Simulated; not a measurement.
Method: PBE with spin–orbit coupling; two-component spinors; PAW, 420 eV, 10×10×10 k-mesh, Gaussian smearing of 0.05 eV; PAW files: the program's generated set soft_2.

A compound XSb has these computed properties.

```
Space group                                  : Fm-3m (No. 225)
Conventional cell                            : a = 6.280 Å, b = 6.280 Å, c = 6.280 Å, α = 90.00°, β = 90.00°, γ = 90.00°
Volume                                       : 30.95 Å³/atom
Band gap                                     : zero (metallic)
Density of states at the Fermi level         : about 0.2 states/(eV·atom)
Magnetic state                               : ferromagnetic (the only order tried)
Site spin moments                            : X 5.85 μB
Spin moment of the cell                      : 6.66 μB
Orbital moment                               : On the X open shell the spin moment is 6.46 μB and the orbital moment 0.25 μB, parallel to it, 6.71 μB net (projected on atomic orbitals, along the moments' axis)
f electrons (orthogonalised atomic orbitals) : X 7.15
Bulk modulus (Birch–Murnaghan)               : 54 GPa
Pressure derivative B0′                      : 3.7
```

Spin axis [001].

Sites: X on 4b, Sb on 4a.

Which element is X?
A. Cm
B. Ra
C. Ac
D. Th

A. X is Cm, so the compound is CmSb.

The cell was built from a prototype; rock salt is the usual structure of such lanthanide and actinide compounds.

Without a U the 5f levels of Cm lie too near the Fermi level, so their share of the states there, and what hangs on it, is overstated. Site moments are of spin, integrated over Gaussian weights of 0.5 Å, which gives about a tenth less on f atoms than spheres do. Only parallel moments were tried, so the real magnetic order may be another.

A lower state of the open shells can't be excluded.

Time and hardware: 6 of the runs behind this (inputs of 2 atoms) took 42 s to 2.1 min of wall time each (median 51 s), on 4 threads of Arm Neoverse V1. Launch command: `dft run input.yaml --threads 4 --pin off --max-ram 6144MiB --backend cpu --events-out ev --progress --plain --runs-dir out`. The hosts were shared with other jobs. The program was a development build.
